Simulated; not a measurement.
MgSe:
```cif
data_Mg4Se4
_chemical_formula_sum 'Se4 Mg4'
_space_group_name_H-M_alt 'F-43m'
_space_group_IT_number 216
_space_group_name_Hall 'F -4 2 3'
_cell_length_a 5.93711
_cell_length_b 5.93711
_cell_length_c 5.93711
_cell_angle_alpha 90.000
_cell_angle_beta 90.000
_cell_angle_gamma 90.000
loop_
_atom_site_label
_atom_site_type_symbol
_atom_site_symmetry_multiplicity
_atom_site_Wyckoff_symbol
_atom_site_fract_x
_atom_site_fract_y
_atom_site_fract_z
_atom_site_occupancy
Se1 Se 4 c 0.25000 0.25000 0.25000 1
Mg1 Mg 4 a 0.00000 0.00000 0.00000 1
```
(The calculation used a cell of 2 atoms; values per cell refer to that cell.)

Relaxed with PBEsol.

Decompose the optical modes at the zone centre into irreducible representations, and say which are infrared and Raman allowed.

Point group -43m: Γ_opt = T2. Infrared: T2. Raman: T2.

Assign frequencies (DFPT, plane-wave PAW PBEsol; without the LO–TO term).

T2 270 cm⁻¹.

A made-up cell: these elements were put on the sites of a structure type; the Crystallography Open Database copy checked does not list it. COD files the formula under space group No. 225, so this cell is another polymorph or a model. Its standing as an ambient phase is unchecked. The PBEsol relaxation kept the symmetry of its start; phonons on a q-mesh show no instability.

Potentials: the later of the program's two PAW sets.
